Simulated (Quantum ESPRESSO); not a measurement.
**Electric field gradients in Cs₂SnF₆ (changed cell)**

```
CELL_PARAMETERS angstrom
      6.24137     0.00000     0.00000
     -3.12068     5.40518     0.00000
      0.00000     0.00000     5.10408
ATOMIC_POSITIONS crystal
  Cs 0.66667 0.33333 0.69591
  Cs 0.33333 0.66667 0.30409
  Sn 0.00000 0.00000 0.00000
  F  0.84646 0.15354 0.21752
  F  0.15354 0.84646 0.78248
  F  0.84646 0.69291 0.21752
  F  0.15354 0.30709 0.78248
  F  0.30709 0.15354 0.21752
  F  0.69291 0.84646 0.78248
```
The cell was made here from a computed Materials Project entry: strained by +2 % along the unique axis and by -1 % across it, atoms relaxed (PBE without dispersion, pw.x of a modified build of Quantum ESPRESSO, symmetry kept). The parent is Cs2SnF6 in P-3m1; whether this form has been observed was not checked. Stability against distortions was not tested.

Convention: |Vzz| is the largest principal value, η_Q = (Vxx − Vyy)/Vzz, |C_Q| = |eQVzz/h|. Cores are frozen. Against all-electron runs on small test molecules, this scheme's |Vzz| missed by −6 to +4 % (−29 % in KF) on F. Cs, Sn had no test against all-electron runs. Spin–orbit coupling is left out, a limit on Cs, Sn. Static lattice: thermal averaging is not included.

Quadrupole moments taken as inputs (sizes, barn, from the tables of PySCF and pymatgen): ¹³³Cs 0.00343.

### Question
What do the calculations give at each independent site (field gradients by the PAW reconstruction of the field gradient on a scalar-relativistic PBE ground state (Quantum ESPRESSO, JTH datasets), 22.5 Ha, k-mesh 4×4×5 through Γ)?

### Answer
```json
[
 {"site": "Cs (atoms 1, 2)", "site symmetry": "3m", "Vzz (10²¹ V/m²)": "0.67", "η_Q": "0.00", "∣C_Q∣ (MHz)": "0.055 (¹³³Cs)"},
 {"site": "Sn (atom 3)", "site symmetry": "-3m", "Vzz (10²¹ V/m²)": "2.36", "η_Q": "0.00", "∣C_Q∣ (MHz)": "–"},
 {"site": "F (atoms 4, 5, 6, 7, 8, 9)", "site symmetry": "m", "Vzz (10²¹ V/m²)": "11.76", "η_Q": "0.07", "∣C_Q∣ (MHz)": "–"}
]
```
